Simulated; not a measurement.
**How far is this InGaO2 from the hull?**

All numbers below come from an electronic-structure code, DFT PBE, scalar-relativistic, plane waves, PAW. All cells share a 420 eV cutoff and Γ-centred k meshes spaced at most about 0.3 Å⁻¹ (about 0.25 or finer for metals, 2π included). No spin polarisation.

The zero of energy is the elements' standard structures at the same level (O₂ as a molecule); no fitted shifts are applied.

Temperature and zero-point effects are left out.

The competitors are the elements and 11 reference phases of this chemical system (from databases or known types, among them Ga2O, Ga2O3, GaO, In2O, In2O3, In3Ga, InGa, InGa3), relaxed at the same level; other known phases may be missing.

The candidate was reached from: AgPdO2 type (Pmmm).

```
In Ga O
1.0
     2.85278    0.00000    0.00000
     0.00000    3.77861    0.00000
     0.00000    0.00000    6.08820
In Ga O
1 1 2
Cartesian
  1.4264 1.8893 3.0441
  0.0000 0.0000 0.0000
  1.4264 0.0000 1.2774
  1.4264 0.0000 4.8108
```

The lowest competing mixture at this composition:

```json
{"phase": "In", "space group": "-", "source": "element", "share of atoms": "0.1667", "ΔE_f (eV/atom)": "-0.0017"}
{"phase": "Ga2O3", "space group": "C2/m (No. 12)", "source": "Materials Project", "share of atoms": "0.6250", "ΔE_f (eV/atom)": "-1.823"}
{"phase": "In2O3", "space group": "Ia-3 (No. 206)", "source": "Materials Project", "share of atoms": "0.2083", "ΔE_f (eV/atom)": "-1.556"}
```

The lowest database cell of In (-0.0017) lies slightly below the reference, hence the non-zero entry.

Task: What are the hull's energy here, the candidate's formation energy and its margin?

Result: The hull lies at -1.464 eV/atom, the weighted sum of the last column. The candidate has -1.132 eV/atom, which is 0.33 eV/atom above it. The candidate matches no cell in the subsets of the Crystallography Open Database and the Materials Project at hand. A phase this far over the hull is unlikely to be made.
